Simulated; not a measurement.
**Formation energy of AcI2 (fluorite structure)**

The computed numbers are results of PBEsol, scalar-relativistic (no spin polarisation) in a plane-wave PAW code at 600 eV, 8×8×8 k-mesh, Gaussian smearing of 0.05 eV; PAW files: the program's generated set soft_2.

This is a trial structure made by placing the elements on a prototype's sites, so it needn't be the stable form.

It takes space group Fm-3m (No. 225, cubic). The conventional cell has a = 7.862 Å, b = 7.862 Å, c = 7.862 Å, α = 90.00°, β = 90.00°, γ = 90.00°. Around Ac (site symmetry m-3m) lie 8 I at 3.40 Å. I (site symmetry -43m) has 4 Ac at 3.40 Å as nearest neighbours. (Shells end 15 % past the nearest neighbour.)

The elements were computed in their standard states with the same datasets, cutoff and functional (metals past bismuth relaxed, though not below 94.5 % of their measured volumes, the rest of the way estimated from pressure and bulk modulus). Absolute energies hang on the potentials; compare differences alone.

Energy of the relaxed cell (3 atoms, smearing extrapolated to zero): -30726.570 eV. Elements, in eV/atom: Ac -15858.377, I -7432.290.

Task: What is the formation energy?

Result: [-30726.570 − (1 × -15858.377 + 2 × -7432.290)] / 3 = -1.20 eV/atom, or -116 kJ per mole of atoms.

The value is for 0 K, without zero-point energy. Uncorrected semilocal values for oxides, chalcogenides and halides often miss by tenths of an eV an atom. A negative value shows stability against the elements alone, not against other compounds or structures.

With 55 valence electrons in the calculation's cell and no magnetic order, the bands, two electrons each, can't all be full or empty: band theory demands a metal. A formal count (Ac³⁺, I⁻) leaves 1 electron a formula unit beyond the anions' closed shells. It goes into the bands above the anion p states, which fits the metal found.

Scalar-relativistic only: spin–orbit splittings of the heavy atoms' levels are missing. Spin polarisation wasn't tried.

Cost: 5 of the runs behind this (PBEsol single point; inputs of 3 atoms) took 9.8 to 28 s of wall time each (median 11 s), on 4 threads (processor not recorded). The program was a development build.
